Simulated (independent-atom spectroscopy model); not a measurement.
## Cs₂NaScF₆: photoelectron survey

Material: Cs₂NaScF₆, density 4.09 g/cm³ (from a DFT-relaxed cell). Simulated without chemical shifts from Dirac-Slater cross sections, dipole angular factors and TPP-2M paths; analyser transmission is flat. The TPP-2M gap parameter is set to 0, which shortens the paths if the solid is an insulator. Listed are full shells bound by more than 14 eV, with kinetic energy above 150 eV and area above 1 % of the strongest (a doublet is listed only if both partners pass the cuts on binding and kinetic energy, and then whole if its stronger partner passes 1 %); Auger lines and the 2s levels of N, O and F are left out, and shallow levels are bands in real solids.

Conditions: photon energy 1486.7 eV, 54.7° between source and analyser.

```csv
binding energy (eV),assignment,relative intensity
22.7,Cs 5s,1.3
28.3,Sc 3p,2.3
51.1,Sc 3s,1.4
63.5,Na 2s,1.5
77.5,Cs 4d5/2,21.1
79.8,Cs 4d3/2,14.7
161.3,Cs 4p3/2,16.6
172.4,Cs 4p1/2,8.1
232.3,Cs 4s,6.7
398.7,Sc 2p3/2,11.5
403.6,Sc 2p1/2,5.9
498.0,Sc 2s,7.6
685.4,F 1s,58.7
726.6,Cs 3d5/2,100.0
740.5,Cs 3d3/2,68.2
1003.0,Cs 3p3/2,35.8
1070.8,Na 1s,12.0
1071.0,Cs 3p1/2,15.0
1211.0,Cs 3s,8.1
```

Problem. How do the shares of the listed intensity compare with the atomic fractions?

Solution. Cs: 74.5 % of the intensity, 20.0 % of the atoms; F: 14.8 % of the intensity, 60.0 % of the atoms; Sc: 7.2 % of the intensity, 10.0 % of the atoms; Na: 3.4 % of the intensity, 10.0 % of the atoms. Subshell cross sections and mean free paths differ from peak to peak.
